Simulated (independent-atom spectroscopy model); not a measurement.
## X-ray reflectivity of Ni / SrTiO₃

Model calculation of the specular X-ray reflectivity by Parratt recursion with Névot-Croce roughness and Henke factors; no beam divergence or background; θ is the grazing angle of incidence, not 2θ. Photon energy 8047.8 eV; layers from the top.

```
 layer  density (g/cm³)  thickness (nm)  roughness of its top (nm)
    Ni             7.73            1.98                       0.66
SrTiO₃             5.12       substrate                       0.32
```

```
θ (°)  log₁₀ R
  0.1    -0.01
 0.15    -0.01
  0.2    -0.02
 0.25    -0.04
  0.3    -0.10
 0.35    -0.73
  0.4    -1.12
 0.45    -1.39
  0.5    -1.60
 0.55    -1.78
  0.6    -1.94
 0.65    -2.09
  0.7    -2.22
 0.75    -2.35
  0.8    -2.47
 0.85    -2.59
  0.9    -2.70
 0.95    -2.82
    1    -2.93
 1.05    -3.04
  1.1    -3.15
 1.15    -3.27
  1.2    -3.38
 1.25    -3.50
  1.3    -3.62
 1.35    -3.74
  1.4    -3.86
 1.45    -3.99
  1.5    -4.12
 1.55    -4.26
  1.6    -4.41
 1.65    -4.55
  1.7    -4.71
 1.75    -4.88
  1.8    -5.05
 1.85    -5.24
  1.9    -5.45
 1.95    -5.67
    2    -5.91
 2.05    -6.17
```

The reflectivity stays below one half from 0.35° on. Away from its ends the grid shows no minima deeper than 0.02 in log₁₀ R, and log₁₀ R is -6.2 at 2.05°.
